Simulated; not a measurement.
# Mn3GeC: which magnetic state is lowest?

Level of theory: DFT r2SCAN, scalar-relativistic, plane waves, PAW.

```
Mn Ge C
1.0
     3.79336    0.00000    0.00000
     0.00000    3.79336    0.00000
     0.00000    0.00000    3.79336
Mn Ge C
3 1 1
Cartesian
  1.8967 0.0000 1.8967
  0.0000 1.8967 1.8967
  1.8967 1.8967 0.0000
  0.0000 0.0000 0.0000
  1.8967 1.8967 1.8967
```

```
plane-wave cutoff                               : 500 eV
Γ-centred k-mesh                                : 10×10×10
occupation rule                                 : Gaussian smearing, 0.1 eV
list of starting moments (μB, in atom order)    : 4 4 4 0 0
check for lower electronic states after the SCF : off
```

All runs keep this geometry, which isn't relaxed for the lowest state (largest force there 0.000 eV/Å, pressure 20.0 GPa) and needn't be a stable compound; relaxing each order would shift the differences by some 100 meV/atom, going by the pressures and a bulk modulus of about 150 GPa. A propagation vector, in units of the reciprocal vectors, doubles the cell, which takes an equally dense mesh. r2SCAN tends to overstate moments in metals, so a weak moment here may be absent in the real material. Site moments are spin moments in atom-centred spheres that scale with the neighbour distance. The states are those that the runs reached from these starts; a lower one can exist.

Task: Starts tried: no spin; ferromagnetic; antiferromagnetic, doubled cell, propagation vector (1/2, 1/2, 1/2). Which state comes out lowest, and what are the moments?

Result: The lowest state is antiferromagnetic, reached from the start “antiferromagnetic, doubled cell, propagation vector (1/2, 1/2, 1/2)”, with site moments (μB) Mn +2.39 (×3), Mn -2.39 (×3).

```csv
start,ends,energy above lowest (meV/atom),site moments (μB),gap on mesh (eV),P (GPa)
no spin,non-magnetic,312,none over 0.05,metal,-9.2
ferromagnetic,ferromagnetic,77.1,"Mn +2.54 (×3), Ge -0.13, C -0.19",metal,23.6
"antiferromagnetic, doubled cell, propagation vector (1/2, 1/2, 1/2)",antiferromagnetic,0.00,"Mn +2.39 (×3), Mn -2.39 (×3)",metal,20.0
```

Cost: 3 runs of about 4.3 core-minutes in all, on Arm Neoverse V1 (shared hosts).